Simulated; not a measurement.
SrGa4:
```cif
data_Ga8Sr2
_chemical_formula_sum 'Sr2 Ga8'
_space_group_name_H-M_alt 'I4/mmm'
_space_group_IT_number 139
_space_group_name_Hall '-I 4 2'
_cell_length_a 4.49851
_cell_length_b 4.49851
_cell_length_c 10.78766
_cell_angle_alpha 90.000
_cell_angle_beta 90.000
_cell_angle_gamma 90.000
loop_
_atom_site_label
_atom_site_type_symbol
_atom_site_symmetry_multiplicity
_atom_site_Wyckoff_symbol
_atom_site_fract_x
_atom_site_fract_y
_atom_site_fract_z
_atom_site_occupancy
Sr1 Sr 2 a 0.00000 0.00000 0.00000 1
Ga1 Ga 4 e 0.00000 0.00000 0.38215 1
Ga2 Ga 4 d 0.00000 0.50000 0.25000 1
```
(The calculation used a cell of 5 atoms; values per cell refer to that cell.)

Relaxed at zero pressure with PBE in a plane-wave PAW code.

Problem. The volume is raised by 9 % and shape and atoms relax at that volume. What pressure results, and how do the axes share the change?

Solution. -3.3 GPa; a 3.3 %, b 3.3 %, c 2.2 %; the energy rises by 22 meV/atom.

Problem. Give the new structure.

Solution. 
Space group I4/mmm (No. 139); a = 4.6447 Å, b = 4.6447 Å, c = 11.0298 Å, α = 90.00°, β = 90.00°, γ = 90.00°

```csv
atom,site,symmetry,x,y,z
Sr,2a,4/mmm,0.0000,0.0000,0.0000
Ga,4e,4mm,0.0000,0.0000,0.3808
Ga,4d,-4m2,0.0000,0.5000,0.2500
```

The phase is kept; no other phase was compared at this pressure.

The workflow started from an entry of the Crystallography Open Database (COD). Whether it is the stable phase at ambient conditions was not checked. The PBE relaxation kept the symmetry of its start; its stability against distortions is not shown here. Axis ratios of metals converge slowly with the k-mesh, so a and c are less sure than the volume.

Potentials: the later of the program's two PAW sets.
